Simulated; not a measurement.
An input:

Input:
```yaml
crystal:
  lattice:
    - [2.1170655507, -8.7814292218, 0.0]
    - [2.1170655507, 8.7814292218, 0.0]
    - [0.0, 0.0, 4.2485932412]
  atoms:
    - { symbol: La, position: [0.1413102068, 0.8586897932, 0.0] }
    - { symbol: La, position: [0.8586897932, 0.1413102068, 0.0] }
    - { symbol: Ga, position: [0.5, 0.5, 0.0] }
    - { symbol: Ga, position: [0.0, 0.0, 0.5] }
    - { symbol: Ga, position: [0.2906608066, 0.7093391934, 0.5] }
    - { symbol: Ga, position: [0.7093391934, 0.2906608066, 0.5] }
    - { symbol: Ni, position: [0.4288451469, 0.5711548531, 0.5] }
    - { symbol: Ni, position: [0.5711548531, 0.4288451469, 0.5] }
kpoints:
  mp_grid: { grid: [10, 10, 10] }
  band_path:
    path:
      - [[0.0, 0.0, 0.0], [-0.5, 0.5, 0.0], [-0.2645304214, 0.7354695786, 0.0]]  # Γ-Y-C_0
      - [[0.2645304214, 0.2645304214, 0.0], [0.0, 0.0, 0.0], [0.0, 0.0, 0.5], [0.2645304214, 0.2645304214, 0.5]]  # Σ_0-Γ-Z-A_0
      - [[-0.2645304214, 0.7354695786, 0.5], [-0.5, 0.5, 0.5], [-0.5, 0.5, 0.0]]  # E_0-T-Y
      - [[0.0, 0.0, 0.0], [0.0, 0.5, 0.0], [0.0, 0.5, 0.5], [0.0, 0.0, 0.5], [-0.5, 0.5, 0.5]]  # Γ-S-R-Z-T
    npoints: 10
hamiltonian:
  xc: r2scan
  pseudopotentials: { paw: { folder: ./paw }, kind: paw }
scf:
  n_extra_bands: 16
  convergence: { dr2_threshold: 0.0000000001 }
  occupations: { method: gaussian, width: 0.1 }
checkpoint: { write: metal.run }
output:
  forces: true
  stress: true
  eigenvalues: true
  cutoff_correction: 700 eV
  dos:
    e_range: [-15.0, 12.0]
    de: 0.05
    nscf_kmesh: { grid: [15, 15, 15] }
    projected: { site_lists: { cell: [Ga, La, Ni] } }
```

Question: How many symmetry operations and irreducible k-points will the run report?

Answer: 8 operations, 186 of 1000 k-points.

Question: With a cutoff of 500 eV, how many plane waves at Γ?

Answer: 4013.

It took very roughly 13 core-minutes on shared server cores.

Space group Cmmm. The workflow started from a Materials Project entry (that database holds measured and hypothetical structures alike); the Crystallography Open Database copy checked does not list it. Whether it is the stable phase at ambient conditions was not checked. The r²SCAN relaxation kept the symmetry of its start; whether a distortion lowers the energy is not shown. No spin polarisation was allowed. Scalar-relativistic: spin–orbit coupling is off unless named, which matters more the heavier the elements.

Potentials: the earlier of the program's two PAW sets. The files were generated under PBE; for other functionals the program regenerates the frozen cores, and for LDA and PBEsol the local potential too.

The program is a plane-wave DFT code.
